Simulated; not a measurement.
A starting guess for CdO:

```
CELL_PARAMETERS angstrom
      3.16379     0.00000     0.00000
      0.00000     3.16379     0.00000
      0.00000     0.00000     5.57082
ATOMIC_POSITIONS crystal
  Cd 0.00000 0.50000 0.00000
  Cd 0.50000 0.00000 0.50000
  O  0.00000 0.00000 0.25000
  O  0.00000 0.00000 0.75000
```

Task: What pressure does DFT-PBEsol with PAW potentials find here?

Result: 18.7 GPa.

Task: Cell and atoms are relaxed under the start's symmetry. What changes?

Result: The volume grows by 13.5 % and the energy changes by -99 meV/atom; space group P4_2/mmc. Structure at the end of this first relaxation, on a coarse k-mesh:
```
CELL_PARAMETERS angstrom
      3.29187     0.00000     0.00000
      0.00000     3.29187     0.00000
      0.00000     0.00000     5.84232
ATOMIC_POSITIONS crystal
  Cd 0.00000 0.50000 0.00000
  Cd 0.50000 0.00000 0.50000
  O  0.00000 0.00000 0.25000
  O  0.00000 0.00000 0.75000
```

A made-up cell: these elements were put on the sites of a structure type; neither database checked (COD, Materials Project) lists it. It is not the phase usual at ambient conditions (space group No. 225). The PBEsol relaxation kept the symmetry of its start; its stability against distortions is not shown here.

Potentials: the later of the program's two PAW sets.
